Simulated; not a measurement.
Polymorphs of CrN, each relaxed with plane-wave PAW HSE06:

A: P-6m2
a = b = 2.633 Å, c = 2.558 Å, α = β = 90.00°, γ = 120.00°

```tsv
atom	site	symmetry	x	y	z
Cr	1f	-6m2	0.6667	0.3333	0.5000
N	1c	-6m2	0.3333	0.6667	0.0000
```

B: nearly rock salt (R-3m)
a = b = 2.9707 Å, c = 6.9828 Å, α = β = 90.00°, γ = 120.00°

```tsv
atom	site	symmetry	x	y	z
Cr	3a	-3m	0.0000	0.0000	0.0000
N	3b	-3m	0.0000	0.0000	0.5000
```

Problem. Rank these by energy per atom at 0 K (lowest first), as HSE06 gives it.

Solution. B (+0 meV/atom), A (+895 meV/atom)

Problem. Give each one's gap.

Solution. A no gap; B 1.62 eV.

Spin orders computed, not proven ground states: B antiferromagnetic. Standing as an ambient phase not checked: A; B. Began spin-polarised and lost the moments: A. All cells were relaxed under the symmetry of their starts (and spin orders); stability against distortions was not tested throughout. Cells of antiferromagnets are given as chemical subcells.

Potentials: the later of the program's two PAW sets.
